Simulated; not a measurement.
Molecular dynamics on a 2×2×2 supercell (16 atoms) of TlBi (rocksalt), relaxed with r2SCAN. Forces come from PBE: a Langevin thermostat at fixed volume, 450 K, steps of 3 fs. Spin polarisation is off, nuclei are classical, and the run is far too short for thermal averages. The structure comes from a prototype and may be hypothetical.

```yaml
crystal:
  lattice:
    - [0.0, 6.3789307267, 6.3789307267]
    - [6.3789307267, 0.0, 6.3789307267]
    - [6.3789307267, 6.3789307267, 0.0]
  atoms:
    - { symbol: Tl, position: [0.0, 0.0, 0.0] }
    - { symbol: Bi, position: [0.25, 0.25, 0.25] }
    - { symbol: Tl, position: [0.0, 0.0, 0.5] }
    - { symbol: Bi, position: [0.25, 0.25, 0.75] }
    - { symbol: Tl, position: [0.0, 0.5, 0.0] }
    - { symbol: Bi, position: [0.25, 0.75, 0.25] }
    - { symbol: Tl, position: [0.0, 0.5, 0.5] }
    - { symbol: Bi, position: [0.25, 0.75, 0.75] }
    - { symbol: Tl, position: [0.5, 0.0, 0.0] }
    - { symbol: Bi, position: [0.75, 0.25, 0.25] }
    - { symbol: Tl, position: [0.5, 0.0, 0.5] }
    - { symbol: Bi, position: [0.75, 0.25, 0.75] }
    - { symbol: Tl, position: [0.5, 0.5, 0.0] }
    - { symbol: Bi, position: [0.75, 0.75, 0.25] }
    - { symbol: Tl, position: [0.5, 0.5, 0.5] }
    - { symbol: Bi, position: [0.75, 0.75, 0.75] }
kpoints:
  mp_grid: { grid: [2, 2, 2] }
hamiltonian:
  xc: pbe
scf:
  occupations: { method: fermi_dirac, width: 0.039 }
md:
  ensemble: nvt_langevin
  temperature: 450
  timestep: 3.0
  n_steps: 30
  initial_velocities: maxwell_boltzmann
  seed: 6589
```

Command: `dft run input.yaml --threads 4 --pin off --max-ram 3686MiB --backend cpu --events-out ev --progress --plain --runs-dir out`. Wall time 4.1 min on 4 threads of Arm Neoverse V1, with other jobs on the host; peak host memory 2.1 GiB.

```
step  t (fs)  T (K)  free energy F from step 0 (meV/atom)  kinetic energy (meV/atom)  largest force (eV/Å)
   0       0    422                                   0.0                       54.5                  0.00
   1       3    374                                   0.1                       48.3                  0.05
   2       6    369                                   0.4                       47.6                  0.10
   3       9    380                                   0.9                       49.1                  0.15
   4      12    380                                   1.5                       49.1                  0.20
   5      15    359                                   2.3                       46.4                  0.24
   6      18    380                                   3.2                       49.1                  0.29
   7      21    386                                   4.3                       49.9                  0.34
   8      24    386                                   5.5                       49.9                  0.39
   9      27    418                                   6.8                       54.1                  0.43
  10      30    395                                   8.2                       51.1                  0.47
  11      33    403                                   9.6                       52.0                  0.51
  12      36    352                                  11.1                       45.5                  0.56
  13      39    360                                  12.8                       46.5                  0.61
  14      42    330                                  14.6                       42.6                  0.67
  15      45    306                                  16.3                       39.6                  0.71
  16      48    346                                  18.0                       44.7                  0.76
  17      51    323                                  19.5                       41.7                  0.81
  18      54    330                                  20.9                       42.7                  0.85
  19      57    309                                  22.2                       40.0                  0.89
  20      60    335                                  23.3                       43.3                  0.92
  21      63    317                                  24.2                       41.0                  0.95
  22      66    262                                  25.0                       33.8                  0.98
  23      69    295                                  25.8                       38.1                  1.00
  24      72    299                                  26.6                       38.6                  1.01
  25      75    280                                  27.3                       36.2                  1.02
  26      78    273                                  28.0                       35.3                  1.03
  27      81    302                                  28.6                       39.0                  1.04
  28      84    247                                  29.2                       32.0                  1.05
  29      87    278                                  29.7                       35.9                  1.05
  30      90    283                                  30.2                       36.5                  1.04
```

The temperature starts at 422 K, is lowest at step 28 (247 K, 84 fs) and ends at 283 K. The thermostat hasn't had time to restore it. The atoms start on their lattice sites with kinetic energy alone, so much of it first passes into potential energy. By the last step the atoms have moved 0.14 Å in the root mean square, the drift of the whole cell taken out, 0.30 Å at most.

Positions (Å) and forces (eV/Å) at step 30:
```
Tl   0.002   0.047   0.086     0.084  -0.160  -0.385
Bi   3.192   3.282   3.147     0.497  -0.187  -0.324
Tl   3.094   3.046  -0.148     0.607   0.382   0.754
Bi   6.277   6.506   3.173     0.380  -0.374   0.155
Tl   3.222   0.077   3.240    -0.115  -0.196  -0.096
Bi   6.468   3.147   6.439    -0.545   0.035  -0.294
Tl   6.396   3.165   3.073    -0.396   0.370   0.487
Bi   9.511   6.399   6.377     0.184  -0.192  -0.123
Tl   0.171   3.139   3.170    -0.582   0.448   0.302
Bi   3.295   6.345   6.437    -0.007  -0.280   0.227
Tl   3.232   6.311   3.213    -0.217  -0.123   0.010
Bi   6.445   9.601   6.402    -0.402   0.064  -0.465
Tl   3.130   3.129   6.361     0.446   0.203   0.192
Bi   6.490   6.435   9.505     0.002  -0.321   0.170
Tl   6.470   6.371   6.332    -0.279   0.024   0.017
Bi   9.428   9.313   9.640     0.342   0.305  -0.627
```
